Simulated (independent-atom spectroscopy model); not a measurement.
# X-ray reflectivity of Sn / Zr / ZrO₂ / Bi₂Se₃ / Si

Calculated: specular X-ray reflectivity by Parratt recursion with Névot-Croce roughness and Henke factors; no beam divergence or background; θ is the grazing angle of incidence, not 2θ. Photon energy 8047.8 eV; layers from the top.

| layer | density (g/cm³) | thickness (nm) | roughness of its top (nm) |
| --- | --- | --- | --- |
| Sn | 6.31 | 46.5 | 0.93 |
| Zr | 6.24 | 16.5 | 0.98 |
| ZrO₂ | 5.38 | 2.54 | 0.35 |
| Bi₂Se₃ | 6.29 | 8.19 | 0.84 |
| Si | 2.33 | substrate | 0.66 |

| θ (°) | log₁₀ R |
| --- | --- |
| 0.06 | -0.02 |
| 0.07 | -0.02 |
| 0.08 | -0.02 |
| 0.09 | -0.03 |
| 0.1 | -0.03 |
| 0.11 | -0.03 |
| 0.12 | -0.04 |
| 0.13 | -0.04 |
| 0.14 | -0.05 |
| 0.15 | -0.05 |
| 0.16 | -0.05 |
| 0.17 | -0.06 |
| 0.18 | -0.06 |
| 0.19 | -0.07 |
| 0.2 | -0.07 |
| 0.21 | -0.08 |
| 0.22 | -0.09 |
| 0.23 | -0.09 |
| 0.24 | -0.10 |
| 0.25 | -0.11 |
| 0.26 | -0.12 |
| 0.27 | -0.13 |
| 0.28 | -0.15 |
| 0.29 | -0.17 |
| 0.3 | -0.19 |
| 0.31 | -0.23 |
| 0.32 | -0.28 |
| 0.33 | -0.36 |
| 0.34 | -0.47 |
| 0.35 | -0.61 |
| 0.36 | -0.74 |
| 0.37 | -0.84 |
| 0.38 | -0.96 |
| 0.39 | -1.03 |
| 0.4 | -1.15 |
| 0.41 | -1.26 |
| 0.42 | -1.26 |
| 0.43 | -1.30 |
| 0.44 | -1.47 |
| 0.45 | -1.60 |

The reflectivity stays below one half from 0.33° on. Away from its ends the grid shows no minima deeper than 0.02 in log₁₀ R, and log₁₀ R is -1.6 at 0.45°.
